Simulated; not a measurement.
NbO:
```
CELL_PARAMETERS angstrom
      4.21738     0.00000     0.00000
      0.00000     4.21738     0.00000
      0.00000     0.00000     4.21738
ATOMIC_POSITIONS crystal
  Nb 0.50000 0.00000 0.50000
  Nb 0.00000 0.50000 0.50000
  Nb 0.50000 0.50000 0.00000
  O  0.00000 0.50000 0.00000
  O  0.50000 0.00000 0.00000
  O  0.00000 0.00000 0.50000
```

Relaxed with r²SCAN. Special points in fractions of this cell's reciprocal vectors: Γ (0.000, 0.000, 0.000); X (0.000, 0.500, 0.000); M (0.500, 0.500, 0.000); R (0.500, 0.500, 0.500).

### Question
List the band energies nearest the Fermi level at these points for DFT-r²SCAN with PAW potentials.

### Answer
In eV from the Fermi level; about four levels below and three above (degenerate sets whole), none deeper than 8.9 eV; points with the same levels are listed once.

```tsv
k	below	above
Γ	-5.17 -5.17 -5.17 -3.74 -3.74 -3.74	0.35 0.35 0.35
X	-3.28 -1.05 -1.05 -0.57	0.19 0.19 0.34
M	-2.40 -2.36 -1.65 -1.65	0.79 0.79 1.05
R	-5.12 -5.12 -2.60 -2.60 -2.60	0.69 2.05 2.34 2.34 2.34
```

Space group Pm-3m. The first step of the workflow began from a Materials Project structure, measured or hypothetical; the Crystallography Open Database files this formula in space group No. 221, but the cells were not matched. Whether it is the stable phase at ambient conditions was not checked. The cell was relaxed with r²SCAN under the symmetry of its start; its stability against distortions is not shown here. No spin polarisation was allowed. With an odd number of electrons in the cell and no spin polarisation, the count alone makes it a metal. Spin–orbit coupling is left out wherever it is not named.

Potentials: the earlier of the program's two PAW sets.
